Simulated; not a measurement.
# Property card for ScGeCN

ScGeCN:
```xyz
4
Lattice="3.3790 0.0000 0.0000 -1.6895 2.9263 0.0000 0.0000 0.0000 5.2888" Properties=species:S:1:pos:R:3 pbc="T T T"
Sc     0.0000     1.9509     2.7829
Ge     1.6895     0.9754     5.2847
C      0.0000     1.9509     0.4901
N      1.6895     0.9754     3.3419
```

Space group P3m1 (No. 156); conventional cell a = 3.3790 Å, b = 3.3790 Å, c = 5.2888 Å, α = 90.00°, β = 90.00°, γ = 120.00°.

Method: DFT-PBEsol with PAW potentials. Geometry: relaxed at this level of theory. Other levels are named where they apply.

Cell and energy:

* **Volume per atom**: 13.07 Å³
* **Density**: 4.56 g/cm³
* **Formation energy from the elements (no fitted shifts)**: -0.51 eV/atom

Electronic structure:

* **Band gap**: 2.17 eV (indirect)
* **Valence-band maximum**: at K
* **Conduction-band minimum**: off the standard path, at k = (0.000, 0.445, -0.422) in fractions of the reciprocal vectors
* **Smallest direct gap on the standard path**: 2.33 eV
* **Electron effective mass**: 0.46, 0.53, 1.5 mₑ (principal values)
* **Gap with spin–orbit coupling**: 2.16 eV

Mechanics:

- Bulk modulus (Birch–Murnaghan fit) = 146 GPa
- Pressure derivative B′ = 3.5
- Elastic constants (relaxed ions, GPa) = C11 = 285, C12 = 108, C13 = 103, C14 = 0.6, C33 = 188, C44 = 44.3
- Mechanical stability = stable (all eigenvalues of C positive)
- Hill bulk and shear moduli = 151 and 61.8 GPa
- Young's modulus = 163 GPa
- Poisson's ratio = 0.32
- Debye temperature from the elastic constants = 521 K
- Piezoelectric stress constants (proper, relaxed ions, C/m²) = e15 = e24 = 0.46, e16 = e21 = -0.33, e22 = 0.33, e31 = e32 = 0.66, e33 = -1.34

Dielectric response:

* **Electronic dielectric constant ε∞ (DFPT)**: 8.33 (xx = yy), 7.90 (zz)
* **Born charges (a third of the trace)**: Sc +3.30, Ge +2.82, C -2.84, N -3.28 e

Phonons:

- Highest zone-centre frequency (without LO–TO term) = 609 cm⁻¹
- Zone-centre stability = no imaginary mode at Γ

The start of the workflow was typed in or built on a structure type; neither database checked (COD, Materials Project) lists it. Its standing as an ambient phase is unchecked. The cell was relaxed with PBEsol under the symmetry of its start. No spin polarisation was allowed. Signs of piezoelectric constants follow the polarity of the cell as given. The references are the lowest solids computed at this level, not always the standard phases (solids in place of the gases). Spin–orbit coupling is left out wherever it is not named.

Potentials: the earlier of the program's two PAW sets. The files were generated under PBE; for other functionals the program regenerates the frozen cores, and for LDA and PBEsol the local potential too.
